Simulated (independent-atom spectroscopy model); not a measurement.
Simulated ion backscattering from a thin film (Rutherford cross sections with L'Ecuyer screening, mean atomic weights, no energy loss or resonances); ideal resolution, and atoms about as light as the ion give no peak. Conditions: 2 MeV ⁷Li ions, scattering angle 120°.

Question: Which composition gives this spectrum?

| energy (keV) | relative intensity |
| --- | --- |
| 1682 | 72.4 |
| 1728 | 100.0 |

In this model the signal per atom, relative to the largest, is 0.724 for the peak at 1682, 1.00 for the peak at 1728.

A. NdSb
B. Nd₅Sb₃
C. NdSb₂
D. Nd₂Sb

Answer: A. Assignments: 1682 Sb, 1728 Nd. Intensity over signal per atom gives Sb 72.4/0.724 ≈ 100, Nd 100.0/1.00 ≈ 100, in the ratio 1 : 1.
